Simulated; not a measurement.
Is this ZrGa2S2 stable against decomposition?

Level of theory: DFT PBE, scalar-relativistic, plane waves, PAW. Settings: cutoff 420 eV, Γ-centred meshes spaced at most about 0.3 Å⁻¹, and about 0.25 Å⁻¹ or finer for metals (2π included), Gaussian smearing. No spin polarisation.

Energies over the elements count from the elements' standard structures at the same level, with no fitted energy shifts.

All energies are static (0 K, no zero-point motion). Weakly bound directions are ill-defined at this level, which has no dispersion term (ZrS2 P-3m1). The reference form of S is held partly by dispersion forces, which this level lacks.

The competitors are the elements and 19 reference phases of this chemical system (from databases or known types, among them Ga2S3, GaS, Zr2Ga, Zr2Ga3, Zr2S, Zr3Ga, Zr3Ga2, Zr3Ga5), relaxed at the same level; other known phases may be missing.

The candidate was reached from: random cell.

```
Zr Ga S
1.0
     4.55465    0.00000    0.00000
     0.00000    4.55465    0.00000
     0.00000    0.00000    5.42912
Zr Ga S
1 2 2
Direct
  0.50000 0.50000 0.54972
  0.50000 0.00000 0.91792
  0.00000 0.50000 0.91792
  0.50000 0.00000 0.35099
  0.00000 0.50000 0.35099
```

Task: Is it stable, and against what?

Result: Not stable. Its formation energy is -0.545 eV/atom. The lowest competing mixture at this composition is this:

| phase | space group | source | share of atoms | ΔE_f (eV/atom) |
| --- | --- | --- | --- | --- |
| Ga | - | element | 0.4000 | -0.0013 |
| ZrS2 | P-3m1 (No. 164) | COD | 0.6000 | -1.566 |

The lowest database cell of Ga (-0.0013) lies slightly below the reference, hence the non-zero entry.

The mixture lies at -0.940 eV/atom, and the candidate lies 0.39 eV/atom above it (0.40 eV/atom from unrounded values). The candidate matches no cell in the subsets of the Crystallography Open Database and the Materials Project at hand. The margin is far too high for a likely synthesis.
